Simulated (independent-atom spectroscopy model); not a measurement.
# Microprobe k-ratios of Li₃Au

Material: Li₃Au, density 5.786 g/cm³ (from a cell in the Crystallography Open Database). Simulated microprobe data: single-scattering Monte Carlo (8000 tracks, Dirac elastic cross sections, Joy-Luo stopping), k-ratios against notional pure-element standards, absorption on the way out, no fluorescence or Coster-Kronig feeding. H to Be give no line.

Beam 20 keV at normal incidence, take-off angle 40°.

| line | mass share (%) | k-ratio | k / mass fraction | escaping fraction | mean depth (nm) |
| --- | --- | --- | --- | --- | --- |
| Au Mα | 90.5 | 0.886 | 0.98 | 0.69 | 490 |

Run: 0.63 s of CPU time on 1 thread of Intel(R) Xeon(R) Processor @ 2.60GHz (shared host), peak memory 0.87 GiB. The time includes the standards where they had not yet been cached.
